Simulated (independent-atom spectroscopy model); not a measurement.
**X-ray reflectivity of Ru / MoSe₂ / SiC**

Model calculation of the specular X-ray reflectivity by Parratt recursion with Névot-Croce roughness and Henke factors; no beam divergence or background; θ is the grazing angle of incidence, not 2θ. Photon energy 8047.8 eV; layers from the top.

| layer | density (g/cm³) | thickness (nm) | roughness of its top (nm) |
| --- | --- | --- | --- |
| Ru | 10.82 | 3.55 | 0.11 |
| MoSe₂ | 6.38 | 8.05 | 0.95 |
| SiC | 3.21 | substrate | 0.68 |

(θ (°), log₁₀ R): (0.100, -0.02), (0.150, -0.02), (0.200, -0.04), (0.250, -0.05), (0.300, -0.12), (0.350, -0.23), (0.400, -0.45), (0.450, -0.77), (0.500, -1.06), (0.550, -1.17), (0.600, -1.21), (0.650, -1.30), (0.700, -1.45), (0.750, -1.67), (0.800, -1.91), (0.850, -2.12), (0.900, -2.24), (0.950, -2.30), (1.000, -2.37), (1.050, -2.50), (1.100, -2.69), (1.150, -2.91), (1.200, -3.08), (1.250, -3.13), (1.300, -3.11), (1.350, -3.10), (1.400, -3.15), (1.450, -3.25), (1.500, -3.36), (1.550, -3.44), (1.600, -3.47), (1.650, -3.47), (1.700, -3.48), (1.750, -3.52), (1.800, -3.58), (1.850, -3.67), (1.900, -3.75), (1.950, -3.80), (2.000, -3.84), (2.050, -3.86)

The reflectivity stays below one half from 0.4° on. Away from its ends the grid shows 1 minimum deeper than 0.02 in log₁₀ R, and log₁₀ R is -3.9 at 2.05°.
